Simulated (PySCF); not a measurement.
C2H6BFN2 (SMILES C=C(F)B(N)N): properties at several levels of theory

```
quantity                   value                  level  conditions
----------------------  --------  ---------------------  ----------
highest occupied level  -5.68 eV   PBE/def2-TZVP, PySCF         [1]
highest occupied level  -5.67 eV   PBE/def2-TZVP, PySCF         [2]
highest occupied level  -7.06 eV  PBE0/def2-TZVP, PySCF         [1]
highest occupied level  -7.05 eV  PBE0/def2-TZVP, PySCF         [2]
orbital gap              4.45 eV   PBE/def2-TZVP, PySCF         [2]
orbital gap              4.50 eV   PBE/def2-TZVP, PySCF         [1]
orbital gap              6.81 eV  PBE0/def2-TZVP, PySCF         [1]
orbital gap              6.75 eV  PBE0/def2-TZVP, PySCF         [2]
```

[1] gas phase, geometry r2SCAN-D4/def2-SVP. [2] gas phase, geometry PBE-D3(BJ)/def2-SVP.

Read each number with its level of theory.
